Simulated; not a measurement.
SiC (rock salt, Fm-3m) is relaxed with the unnamed program at the PBEsol level (PAW). What lattice parameters of the conventional cell result?

a = 4.033 Å.

Is it a metal or does it have a gap at this level?

No gap at this level.

This is a known high-pressure phase of the composition, computed here at zero pressure and temperature. The PBEsol relaxation kept the symmetry of its start; its stability against distortions is not shown here. Its formation energy is positive at this level, so the cell may be metastable or incomplete.

Potentials: the later of the program's two PAW sets.
